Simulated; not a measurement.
**Computed properties of B6P**

B₆P:
```
CELL_PARAMETERS angstrom
      2.98472     1.72323     3.92951
     -2.98472     1.72323     3.92951
      0.00000    -3.44646     3.92951
ATOMIC_POSITIONS crystal
  B  0.18382 0.71754 0.18382
  B  0.81618 0.28246 0.81618
  B  0.18382 0.18382 0.71754
  B  0.81618 0.81618 0.28246
  B  0.71754 0.18382 0.18382
  B  0.28246 0.81618 0.81618
  B  0.01324 0.32623 0.01324
  B  0.98676 0.67377 0.98676
  B  0.01324 0.01324 0.32623
  B  0.98676 0.98676 0.67377
  B  0.32623 0.01324 0.01324
  B  0.67377 0.98676 0.98676
  P  0.40505 0.40505 0.40505
  P  0.59495 0.59495 0.59495
```

Space group R-3m (No. 166); conventional cell a = b = 5.969 Å, c = 11.789 Å, α = β = 90.00°, γ = 120.00°.

Method: plane-wave PAW PBEsol. The cell and atoms are relaxed at this level. Other levels are named where they apply.

Cell and energy:

- Volume per atom: 8.66 Å³
- Density: 2.62 g/cm³
- Formation energy from the elements (no fitted shifts): -0.29 eV/atom

Electronic structure:

- Band gap = 2.39 eV (smallest direct gap 2.42 eV)
- Valence-band maximum = off the standard path, at k = (-0.010, -0.010, 0.245) in fractions of the reciprocal vectors
- Conduction-band minimum = at L (3 equivalent valleys)
- Electron effective mass = 0.19, 0.55, 1.0 mₑ (principal values)
- Hole effective mass = 0.36, 0.75, 7.2 mₑ (principal values)
- HSE06 gap on the PBEsol cell = 3.25 eV

Mechanics:

Bulk modulus (Birch–Murnaghan fit): 204 GPa
Pressure derivative B′: 3.6

The first step of the workflow began from a Materials Project structure, measured or hypothetical; the Crystallography Open Database copy checked does not list it. Its standing as an ambient phase is unchecked. The PBEsol relaxation kept the symmetry of its start; whether a distortion lowers the energy is not shown. The references are the lowest solids computed at this level, not always the standard phases.

Potentials: the earlier of the program's two PAW sets. The files were generated under PBE; for other functionals the program regenerates the frozen cores, and for LDA and PBEsol the local potential too.
